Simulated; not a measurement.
# Two states of FeSb

```
CELL_PARAMETERS angstrom
5.58637 2.79319 2.79319
2.79319 5.58637 2.79319
2.79319 2.79319 5.58637
ATOMIC_POSITIONS crystal
Fe 0.00000 0.00000 0.00000
Fe 0.50000 0.50000 0.50000
Sb 0.25000 0.25000 0.25000
Sb 0.75000 0.75000 0.75000
```

Level: LDA, with U_eff = 4.05 eV on Fe d (all-electron-ortho-atomic projectors); 420 eV; 6×6×6 Γ-centred mesh; fermi-dirac occupations (width 0.1 eV); the program, fixed geometry.

State A: Fe1 up, Fe2 up (collinear spin). State B: Fe1 up, Fe2 down (collinear spin).

Compare the two self-consistent states.

State A is lower by 25.2 meV an atom at zero smearing; in free energy at this smearing B lies +23.3 meV an atom from A.

```json
{"state": "A", "free energy (meV/atom)": "0.0", "largest moment in a small sphere (μB)": "3.18", "net moment (μB/cell)": "6.21", "gap on mesh (eV)": "metal", "pressure (GPa)": "-5.2", "largest force (eV/Å)": "0.13"}
{"state": "B", "free energy (meV/atom)": "23.3", "largest moment in a small sphere (μB)": "3.18", "net moment (μB/cell)": "0.00", "gap on mesh (eV)": "metal", "pressure (GPa)": "-3.2", "largest force (eV/Å)": "0.00"}
```

Origin: a known structure type with other elements, at an estimated volume, so it need not be a known compound. Caveats: the state breaks the symmetry of the cell; the k mesh is coarse if the cell is a metal.

Cost: of two timed runs behind this (inputs of 4 atoms), the shorter took 50 s of wall time and the longer 3.9 min, on one thread (processor not recorded). The program was a development build.
